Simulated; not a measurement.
YCo2, in the lowest of the structures calculated here: Fd-3m, origin choice 1 (No. 227), cF24, cubic Laves (MgCu2 type); a = 7.0517 Å, b = 7.0517 Å, c = 7.0517 Å, α = 90.00°, β = 90.00°, γ = 90.00°; Y 8b (0.500, 0.500, 0.500); Co 16c (0.125, 0.125, 0.125). All values below come from PBEsol (plane waves to 420 eV, PAW, scalar-relativistic). Element references, the lowest calculated here: Y (R-3m, not the ambient form), Co (P6₃/mmc, ferromagnetic).

**Question.** What formation energy of this Fd-3m form of YCo2 from the elements does PBEsol give?

**Answer.** -0.19 eV/atom.

**Question.** Is it stable against the other phases calculated?

**Answer.** Yes: the most favourable decomposition, YCo2 → 0.4 YCo5 + 0.6 Y (Y R-3m, YCo5 P6/mmm), costs 0.12 eV/atom.

This is the hull of the energies calculated here, no anion corrections; phases that were not calculated are missing from it. Values are rounded to 0.01 eV/atom. PBEsol makes YCo2 magnetically ordered here, with parallel moments on Co, whereas the real compound is a paramagnet; its energies above are those of the ordered state. Spin orders were not searched systematically.
